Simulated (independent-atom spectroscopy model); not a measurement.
CeH₂: electron backscattering and penetration

Material: CeH₂, density 5.405 g/cm³ (from a cell in the Crystallography Open Database). Monte Carlo simulation with 6000 electron tracks, free-atom Dirac elastic cross sections and the Joy-Luo stopping power; no straggling, secondaries or channelling.

Beam tilt 0° from the normal.

```tsv
beam (keV)	backscatter coefficient	mean exit energy / beam energy	depth holding 99 % of tracks (nm)	median deposition depth (nm)	radius holding 90 % of exits (nm)
3	0.40	0.73	100	30	46
10	0.40	0.74	590	170	310
20	0.43	0.74	1700	510	930
```

Run: 1.2 s of CPU time on 1 thread of Intel(R) Xeon(R) Processor @ 2.60GHz (shared host), peak memory 0.87 GiB.
